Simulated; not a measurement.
WN in space group P-6m2 (No. 187; N on 1a, W on 1d) at seven volumes, plane-wave PAW PBEsol, shape and atoms relaxed at each. One row is withheld.

```json
[
 {"V (Å³/atom)": "9.153", "P (GPa)": "46.95"},
 {"V (Å³/atom)": "9.455", "P (GPa)": "28.68"},
 {"V (Å³/atom)": "9.756", "P (GPa)": "13.18"},
 {"V (Å³/atom)": "10.058", "P (GPa)": "0.00"},
 {"V (Å³/atom)": "10.360", "P (GPa)": "?"},
 {"V (Å³/atom)": "10.662", "P (GPa)": "-20.66"},
 {"V (Å³/atom)": "10.963", "P (GPa)": "-28.70"}
]
```

Task: Fit the shown pressures and predict the withheld one.

Result: P = (3/2)B₀(x^(7/2) − x^(5/2))[1 + (3/4)(B′ − 4)(x − 1)] with x = (V₀/V)^(2/3). Least squares on the six rows gives V₀ = 10.058 Å³/atom, B₀ = 403 GPa, B′ = 4.45. At V = 10.360, x = 0.9805 and P = -11.16 GPa. The run itself gave -11.17 GPa.

The workflow started from an entry of the Crystallography Open Database (COD), which files this formula under 2 space groups. Its standing as an ambient phase is unchecked. The PBEsol relaxation kept the symmetry of its start; of distortions, only those at the zone centre were tested. No spin polarisation was allowed. Spin–orbit coupling is left out wherever it is not named.

Potentials: the earlier of the program's two PAW sets. The files were generated under PBE; for other functionals the program regenerates the frozen cores, and for LDA and PBEsol the local potential too.
